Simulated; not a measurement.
# YOF: computed property card

YOF:
```
CELL_PARAMETERS angstrom
      1.89566     1.09446     6.31167
     -1.89566     1.09446     6.31167
      0.00000    -2.18892     6.31167
ATOMIC_POSITIONS crystal
  Y  0.74107 0.74107 0.74107
  Y  0.25893 0.25893 0.25893
  O  0.62164 0.62164 0.62164
  O  0.37836 0.37836 0.37836
  F  0.13013 0.13013 0.13013
  F  0.86987 0.86987 0.86987
```

Space group R-3m (No. 166); conventional cell a = 3.7913 Å, b = 3.7913 Å, c = 18.9350 Å, α = 90.00°, β = 90.00°, γ = 120.00°.

Method: HSE06 (plane waves, PAW). Structure relaxed to zero pressure with the same functional. Other levels are named where they apply.

### Cell and energy

Volume per atom: 13.10 Å³
Density: 5.24 g/cm³

### Electronic structure

- Band gap = 6.65 eV (smallest direct gap 6.65 eV)
- Valence-band maximum = off the standard path, at k = (-0.036, 0.292, -0.370) in fractions of the reciprocal vectors
- Conduction-band minimum = off the standard path, at k = (-0.021, 0.318, -0.354) in fractions of the reciprocal vectors
- Gap with spin–orbit coupling = 6.65 eV (at the special points and the edges found without it)

### Mechanics

Bulk modulus (Birch–Murnaghan fit): 135 GPa
Pressure derivative B′: 5.8

### Charges

- Bader charges = Y +2.31, O -1.46, F -0.86 e

The workflow started from a Materials Project entry (that database holds measured and hypothetical structures alike); the Crystallography Open Database files this formula in space group No. 166, but the cells were not matched. Its standing as an ambient phase is unchecked. The cell was relaxed with HSE06 under the symmetry of its start; whether a distortion lowers the energy is not shown. The run is not spin-polarised. The hybrid was solved on a coarse mesh, the path and, where they were found, the r²SCAN edge points; its band edges are the extreme levels among these. Spin–orbit coupling is left out wherever it is not named.

Potentials: the earlier of the program's two PAW sets. The files were generated under PBE; for other functionals the program regenerates the frozen cores, and for LDA and PBEsol the local potential too.
